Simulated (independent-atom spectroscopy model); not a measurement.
## X-ray reflectivity of ZrO₂ / In / InP

Model calculation of the specular X-ray reflectivity by Parratt recursion with Névot-Croce roughness and Henke factors; no beam divergence or background; θ is the grazing angle of incidence, not 2θ. Photon energy 17479.3 eV; layers from the top.

```tsv
layer	density (g/cm³)	thickness (nm)	roughness of its top (nm)
ZrO₂	5.21	10.5	0.55
In	6.29	10.8	0.2
InP	4.81	substrate	0.67
```

| θ (°) | log₁₀ R |
| --- | --- |
| 0.07 | -0.01 |
| 0.09 | -0.01 |
| 0.11 | -0.01 |
| 0.13 | -0.02 |
| 0.15 | -0.21 |
| 0.17 | -1.62 |
| 0.19 | -1.44 |
| 0.21 | -1.42 |
| 0.23 | -1.85 |
| 0.25 | -2.09 |
| 0.27 | -2.05 |
| 0.29 | -2.26 |
| 0.31 | -2.85 |
| 0.33 | -3.19 |
| 0.35 | -2.81 |
| 0.37 | -2.78 |
| 0.39 | -2.99 |
| 0.41 | -3.20 |
| 0.43 | -3.16 |
| 0.45 | -3.18 |
| 0.47 | -3.42 |
| 0.49 | -3.95 |
| 0.51 | -4.16 |
| 0.53 | -3.82 |
| 0.55 | -3.75 |
| 0.57 | -3.89 |
| 0.59 | -4.02 |
| 0.61 | -4.00 |
| 0.63 | -4.01 |
| 0.65 | -4.20 |
| 0.67 | -4.65 |
| 0.69 | -5.13 |
| 0.71 | -4.80 |
| 0.73 | -4.62 |
| 0.75 | -4.65 |
| 0.77 | -4.73 |
| 0.79 | -4.73 |
| 0.81 | -4.73 |
| 0.83 | -4.86 |
| 0.85 | -5.22 |

The reflectivity stays below one half from 0.17° on. Away from its ends the grid shows 7 minima deeper than 0.02 in log₁₀ R, and log₁₀ R is -5.2 at 0.85°.
